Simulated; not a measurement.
The cell whose phonons are given is ω-Hf, the known high-pressure phase of hafnium, here relaxed at zero pressure. The stable form at ambient conditions is hcp (space group No. 194).

Phonons of a relaxed structure of Hf by density-functional perturbation theory (low response-accuracy setting, no LO–TO term) at Γ and zone-boundary points with q components 0 or ½ of the primitive reciprocal vectors. Computed with PBEsol (plane waves to 420 eV, PAW, scalar-relativistic). Γ-centred k-mesh 12×12×16, Fermi–Dirac smearing 0.05 eV. The values are rounded to 5 cm⁻¹; in metals and narrow-gap cells they move by 10 % and more with mesh and smearing.

```yaml
crystal:
  lattice:
    - [4.91910, 0.00000, 0.00000]
    - [-2.45955, 4.26007, 0.00000]
    - [0.00000, 0.00000, 3.06109]
  atoms:
    - { symbol: Hf, position: [0.00000, 0.00000, 0.00000] }
    - { symbol: Hf, position: [0.33333, 0.66667, 0.50000] }
    - { symbol: Hf, position: [0.66667, 0.33333, 0.50000] }
```

Space group P6/mmm (No. 191).

| q | wavenumbers (cm⁻¹; i marks imaginary) |
|---|---|
| Γ | 0 (×3), 65, 85 (×2), 110, 120 (×2) |
| M (½, 0, 0) | 65 (×3), 75, 95 (×2), 115, 130 (×2) |
| A (0, 0, ½) | 60 (×2), 65 (×2), 125 (×2), 130, 140, 145 |
| L (½, 0, ½) | 55, 90 (×2), 110, 125, 150 (×2), 155, 160 |

No instability shows at these points (nothing beyond 15i cm⁻¹, the threshold used here). Other wavevectors were not sampled, so this does not prove stability.

No spin polarisation in the result.
